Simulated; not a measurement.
InGaP$_{2}$:
Space group R3m, hexagonal axes (No. 160); a = b = 4.014 Å, c = 19.762 Å, α = β = 90.00°, γ = 120.00°

| atom | site | symmetry | x | y | z |
|---|---|---|---|---|---|
| In | 3a | 3m | 0.0000 | 0.0000 | 0.5006 |
| Ga | 3a | 3m | 0.0000 | 0.0000 | 0.0002 |
| P | 3a | 3m | 0.0000 | 0.0000 | 0.1193 |
| P | 3a | 3m | 0.0000 | 0.0000 | 0.6298 |
(The calculation used a cell of 4 atoms; values per cell refer to that cell.)

Relaxed with r²SCAN.

Question: Decompose the optical modes at the zone centre into irreducible representations, and say which are infrared and Raman allowed.

Answer: Point group 3m: Γ_opt = 3A1 + 3E. Infrared: A1, E. Raman: A1, E.

Question: Assign frequencies (DFPT, plane-wave PAW r²SCAN; without the LO–TO term).

Answer: E 67, A1 199, E 313, E 327, A1 328, A1 358 cm⁻¹.

The first step of the workflow began from a Materials Project structure, measured or hypothetical; the Crystallography Open Database copy checked does not list it. With In and Ga taken as one species the cell has the higher symmetry F-43m, so it may be an ordered model of a mixed-site phase. Its standing as an ambient phase is unchecked. Symmetry was held in the r²SCAN relaxation; of distortions, only those at the zone centre were tested. Spin–orbit coupling is left out wherever it is not named.

Potentials: the later of the program's two PAW sets.
